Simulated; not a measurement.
Cs (fcc (Cu type), space group No. 225), a = b = c = 7.6078 Å, α = β = γ = 90.00°; the cell used has 1 atom.

Relaxed with PBE+D3(BJ).

Task: Which orbitals make up the states near the Fermi level at the PBE+D3(BJ) level (PAW)?

Result: Within 0.5 eV of the Fermi level: Cs 6s 84 %, outside the projected shells 15 %. Projections are on Löwdin-orthogonalised atomic valence shells; empty p or d shells of many metals are not among them.

Task: Tabulate the density of states.

Result: States/eV per cell of 1 atom, in 0.25 eV bins, energy from the Fermi level.

```csv
E (eV),total,Cs 6s,Cs 5p
-7.85,0.00,0.00,0.00
-7.60,0.00,0.00,0.00
-7.35,0.00,0.00,0.00
-7.10,0.00,0.00,0.00
-6.85,0.00,0.00,0.00
-6.60,0.00,0.00,0.00
-6.35,0.00,0.00,0.00
-6.10,0.00,0.00,0.00
-5.85,0.00,0.00,0.00
-5.60,0.00,0.00,0.00
-5.35,0.00,0.00,0.00
-5.10,0.00,0.00,0.00
-4.85,0.00,0.00,0.00
-4.60,0.00,0.00,0.00
-4.35,0.00,0.00,0.00
-4.10,0.00,0.00,0.00
-3.85,0.00,0.00,0.00
-3.60,0.00,0.00,0.00
-3.35,0.00,0.00,0.00
-3.10,0.00,0.00,0.00
-2.85,0.00,0.00,0.00
-2.60,0.00,0.00,0.00
-2.35,0.00,0.00,0.00
-2.10,0.00,0.00,0.00
-1.85,0.00,0.00,0.00
-1.60,0.13,0.13,0.00
-1.35,0.29,0.28,0.00
-1.10,0.41,0.40,0.01
-0.85,0.54,0.52,0.01
-0.60,0.68,0.65,0.02
-0.35,0.85,0.80,0.02
-0.10,1.18,1.08,0.02
0.15,1.44,1.23,0.01
0.40,1.45,1.02,0.01
0.65,1.04,0.36,0.00
0.90,2.51,0.29,0.00
1.15,3.19,0.12,0.00
1.40,3.86,0.06,0.00
1.65,2.34,0.03,0.00
1.90,1.63,0.01,0.00
2.15,1.30,0.02,0.00
2.40,1.97,0.10,0.00
2.65,4.45,0.11,0.00
2.90,2.12,0.05,0.00
3.15,1.75,0.02,0.00
3.40,1.99,0.05,0.00
3.65,3.59,0.11,0.00
3.90,2.22,0.05,0.00
4.15,2.28,0.04,0.00
4.40,4.16,0.05,0.00
4.65,3.95,0.08,0.00
```

Space group Fm-3m (fcc (Cu type)). The first step of the workflow began from a Materials Project structure, measured or hypothetical; the Crystallography Open Database files this formula in space group No. 225, but the cells were not matched. It is not the phase usual at ambient conditions (space group No. 229). The PBE+D3(BJ) relaxation kept the symmetry of its start; whether a distortion lowers the energy is not shown. The pairwise dispersion correction was not fitted to metals. Scalar-relativistic: spin–orbit coupling is off unless named, which matters more the heavier the elements.

Potentials: the later of the program's two PAW sets.
